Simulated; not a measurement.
Problem. AlB2 in space group P6/mmm (No. 191; Al on 1a, B on 2d) is relaxed with PBEsol in a plane-wave PAW code. What lattice parameters of the conventional cell result?

Solution. a = 2.998 Å, c = 3.264 Å.

Problem. Is it a metal or does it have a gap at this level?

Solution. No gap at this level.

Symmetry was held in the PBEsol relaxation; of distortions, only those at the zone centre were tested.

Potentials: the later of the program's two PAW sets.
